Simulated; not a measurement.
# Data sheet: Ga (DFT)

Ga:
```cif
data_Ga2
_chemical_formula_sum 'Ga2'
_space_group_name_H-M_alt 'P 1'
_space_group_IT_number 1
_cell_length_a 2.73262
_cell_length_b 3.34559
_cell_length_c 4.19512
_cell_angle_alpha 90.000
_cell_angle_beta 108.855
_cell_angle_gamma 90.000
loop_
_space_group_symop_operation_xyz
  'x, y, z'
loop_
_atom_site_label
_atom_site_type_symbol
_atom_site_fract_x
_atom_site_fract_y
_atom_site_fract_z
_atom_site_occupancy
Ga1 Ga 0.36473 0.75000 0.23277 1
Ga2 Ga 0.63527 0.25000 0.76723 1
```

Space group P2_1/m (No. 11); conventional cell a = 2.733 Å, b = 3.346 Å, c = 4.195 Å, α = 90.00°, β = 108.86°, γ = 90.00°.

Method: r²SCAN (plane waves, PAW). Geometry: relaxed at this level of theory. Other levels are named where they apply.

**Cell and energy**

```json
{
  "volume_per_atom": "18.15 Å³",
  "density": "6.38 g/cm³"
}
```

**Electronic structure**

```json
{
  "electronic_character": "metallic (no gap)",
  "Density of states at the Fermi level": "0.31 states/eV per atom (mean over ±0.08 eV)",
  "Gap with spin–orbit coupling": "none (metallic)"
}
```

**Mechanics**

```json
{
 "Bulk modulus (Birch–Murnaghan fit)": "61.3 GPa",
 "Pressure derivative B′": "5.1"
}
```

**Phonons**

```json
{
 "highest_zone_centre_frequency": "190 cm^-1",
 "zone_centre_stability": "no imaginary mode at Γ"
}
```

The workflow started from a Materials Project entry (that database holds measured and hypothetical structures alike); the Crystallography Open Database files this formula in space group No. 63, but the cells were not matched. It is not the phase usual at ambient conditions (space group No. 64). The cell lies within 0.08 Å of space group Cmcm, so the lower symmetry may be a remainder of the relaxation. The cell was relaxed with r²SCAN under the symmetry of its start. As this level gives no gap, phonon frequencies hold no LO–TO term and depend on the k-mesh and smearing (Fermi–Dirac, 0.1 eV here). Axis ratios of metals converge slowly with the k-mesh, so a and c are less sure than the volume. Scalar-relativistic: spin–orbit coupling is off unless named, which matters more the heavier the elements.

Potentials: the later of the program's two PAW sets.
